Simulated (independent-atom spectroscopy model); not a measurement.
## X-ray reflectivity of AlAs / SiO₂

Simulated: specular X-ray reflectivity by Parratt recursion with Névot-Croce roughness and Henke factors; no beam divergence or background; θ is the grazing angle of incidence, not 2θ. Photon energy 8047.8 eV; layers from the top.

```tsv
layer	density (g/cm³)	thickness (nm)	roughness of its top (nm)
AlAs	3.68	2.27	0.17
SiO₂	2.2	substrate	0.6
```

| θ (°) | log₁₀ R |
| --- | --- |
| 0.1 | -0.01 |
| 0.15 | -0.02 |
| 0.2 | -0.04 |
| 0.25 | -0.88 |
| 0.3 | -1.34 |
| 0.35 | -1.64 |
| 0.4 | -1.86 |
| 0.45 | -2.05 |
| 0.5 | -2.21 |
| 0.55 | -2.36 |
| 0.6 | -2.49 |
| 0.65 | -2.61 |
| 0.7 | -2.72 |
| 0.75 | -2.83 |
| 0.8 | -2.94 |
| 0.85 | -3.04 |
| 0.9 | -3.14 |
| 0.95 | -3.24 |
| 1 | -3.34 |
| 1.05 | -3.43 |
| 1.1 | -3.53 |
| 1.15 | -3.63 |
| 1.2 | -3.72 |
| 1.25 | -3.82 |
| 1.3 | -3.91 |
| 1.35 | -4.00 |
| 1.4 | -4.09 |
| 1.45 | -4.18 |
| 1.5 | -4.27 |
| 1.55 | -4.35 |
| 1.6 | -4.43 |
| 1.65 | -4.51 |
| 1.7 | -4.58 |
| 1.75 | -4.64 |
| 1.8 | -4.71 |
| 1.85 | -4.76 |
| 1.9 | -4.81 |
| 1.95 | -4.86 |
| 2 | -4.90 |
| 2.05 | -4.94 |

The reflectivity stays below one half from 0.25° on. Away from its ends the grid shows no minima deeper than 0.02 in log₁₀ R, and log₁₀ R is -4.9 at 2.05°.
